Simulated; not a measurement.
FeS₂ (pyrite type, space group Pa-3)

```xyz
12
Lattice="5.4040 0.0000 0.0000 0.0000 5.4040 0.0000 0.0000 0.0000 5.4040" Properties=species:S:1:pos:R:3 pbc="T T T"
Fe     0.0000     0.0000     0.0000
Fe     2.7020     2.7020     0.0000
Fe     0.0000     2.7020     2.7020
Fe     2.7020     0.0000     2.7020
S      2.0806     2.0806     2.0806
S      4.7826     0.6214     3.3234
S      3.3234     4.7826     0.6214
S      0.6214     3.3234     4.7826
S      3.3234     3.3234     3.3234
S      0.6214     4.7826     2.0806
S      2.0806     0.6214     4.7826
S      4.7826     2.0806     0.6214
```

The slice is a {100} plane (indices of the conventional cell) through the point (0.000, 0.000, 0.000) (fractional), spanned by u = [100] and v = [010] in vectors of this cell: u (5.40 Å) and v (5.40 Å, at 90° to u). It covers one period; positions are fractions (u, v).

These are r2SCAN (plane waves to 500 eV, PAW, scalar-relativistic) values and carry that method's errors. k mesh 5×5×5. Inside the PAW spheres the values are not all-electron values, and peaks at nuclei hang on which shells count as valence. FeS2 is run without spin polarisation. FeS2 was relaxed with its symmetry unable to fall. The PAW data are the program's earlier set.

Three fields on this plane, each scaled to ten steps between its own extremes (0 low, 9 high; the total valence density on a logarithmic scale, the potential cut 8 eV below its top; x marks points blanked near nuclei; v = 0 in the bottom row):

Map A
```
|xxxx125666789xxxxx950xxx|
|xxxx11223357xxxxxx961xxx|
|xxx111000136xxxxxx9721xx|
|1012220000368xxxxx973111|
|3467642000368xxxx9752112|
|799987521125799987521125|
|8xxxx9752112346764200036|
|8xxxxx973111101222000036|
|xxxxxx9721xxxxx111000136|
|xxxxxx961xxxxxxx11223357|
|9xxxxx950xxxxxxx12566678|
|99xx88731xxxxxxx13788xx9|
|987666521xxxxxxx059xxxxx|
|x75332211xxxxxxx169xxxxx|
|x631000111xxxxx1279xxxxx|
|8630000222101111379xxxxx|
|86300024676432112579xxxx|
|752112578999752112578999|
|32112579xxxx863000246764|
|1111379xxxxx863000022210|
|xxx1279xxxxxx631000111xx|
|xxxx169xxxxxx75332211xxx|
|xxxx059xxxxx987666521xxx|
|xxxx13788xx999xx88731xxx|
```

Map B
```
|xxxx056531000xxxxx130xxx|
|xxxx06887640xxxxxx030xxx|
|xxx057999861xxxxxx0440xx|
|0003689999730xxxxx156500|
|3224578999851xxxx0478865|
|410004789986410004789986|
|1xxxx0478865322457899985|
|0xxxxx156500000368999973|
|xxxxxx0440xxxxx057999861|
|xxxxxx030xxxxxxx06887640|
|0xxxxx130xxxxxxx05653100|
|00xx01430xxxxxxx03410xx0|
|000135650xxxxxxx031xxxxx|
|x04678860xxxxxxx030xxxxx|
|x168999750xxxxx0440xxxxx|
|0379999863000005651xxxxx|
|15899987542235688740xxxx|
|468998740001468998740001|
|35688740xxxx158999875422|
|0005651xxxxx037999986300|
|xxx0440xxxxxx168999750xx|
|xxxx030xxxxxx04678860xxx|
|xxxx031xxxxx000135650xxx|
|xxxx03410xx000xx01430xxx|
```

Map C
```
|xxxx755567789xxxxx877xxx|
|xxxx64333467xxxxxx877xxx|
|xxx742101247xxxxxx8767xx|
|8776431001368xxxxx764467|
|6777542001357xxxx8643345|
|688876421135688876421135|
|7xxxx8643345677754200135|
|8xxxxx764467877643100136|
|xxxxxx8767xxxxx742101247|
|xxxxxx877xxxxxxx64333467|
|9xxxxx877xxxxxxx75556778|
|99xx87668xxxxxxx86678xx9|
|987765557xxxxxxx778xxxxx|
|x76433346xxxxxxx778xxxxx|
|x742101247xxxxx7678xxxxx|
|8631001346778764467xxxxx|
|75310024577765433468xxxx|
|653112467888653112467888|
|65433468xxxx753100245777|
|8764467xxxxx863100134677|
|xxx7678xxxxxx742101247xx|
|xxxx778xxxxxx76433346xxx|
|xxxx778xxxxx987765557xxx|
|xxxx86678xx999xx87668xxx|
```

Task: Assign the maps to these fields: electron localisation function (ELF); valence electron density; electrostatic potential energy of an electron, from the cell's mean.

Result: A is the electron localisation function (ELF); B is the electrostatic potential energy of an electron, from the cell's mean; C is the valence electron density.
